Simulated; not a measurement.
BeSnN2 in space group R-3m (No. 166; Be on 3a, Sn on 3b, N on 6c), plane-wave PAW PBE+D3(BJ), all energies at zero smearing, with the estimated change up to a 700 eV cutoff added, with one set of potentials and settings (totals compare only within such a set). Cell of 4 atoms (1 Be, 1 Sn, 2 N): -6885.265 eV.

```
element                reference phase  E (eV/atom)
-------  -----------------------------  -----------
Be       P6_3/mmc, 2 atoms in the cell     -93.1288
Sn       I4_1/amd, 2 atoms in the cell   -6024.5534
N        P4_2/mnm, 4 atoms in the cell    -384.0790
```

Formation energy per atom, worked out: (-6885.265 − 1×(-93.1288) − 1×(-6024.5534) − 2×(-384.0790))/4 = 0.144 eV/atom (14 kJ per mol of atoms), at 0 K, without zero-point energy or fitted corrections.

The start of the workflow was typed in or built on a structure type; neither database checked (COD, Materials Project) lists it. Whether it is the stable phase at ambient conditions was not checked. The cell was relaxed with PBE+D3(BJ) under the symmetry of its start; its stability against distortions is not shown here. The references are the lowest solids computed at this level, not always the standard phases (solids in place of the gases). Scalar-relativistic: spin–orbit coupling is off unless named, which matters more the heavier the elements.

Potentials: the later of the program's two PAW sets.
